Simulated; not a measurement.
Values for one crystal, relaxed and computed with plane-wave PAW HSE06; other levels are named.

- Volume per atom = 20.52 Å³
- Band gap = 2.28 eV (indirect)
- Valence-band maximum = at Γ
- Bulk modulus (Birch–Murnaghan fit) = 90.8 GPa
- Smallest direct gap on the standard path = 4.17 eV
- Pressure derivative B′ = 4.0
- Conduction-band minimum = at X (3 equivalent valleys)

Which compound is it?
(A) BN, zinc blende
(B) InP, zinc blende
(C) SiC, zinc blende
(D) AlP, zinc blende

D, AlP, zinc blende

Space group F-43m (zinc blende). The cell was relaxed with HSE06 under the symmetry of its start. The hybrid was solved on a coarse mesh, the path and, where they were found, the r²SCAN edge points; its band edges are the extreme levels among these.

Potentials: the earlier of the program's two PAW sets.
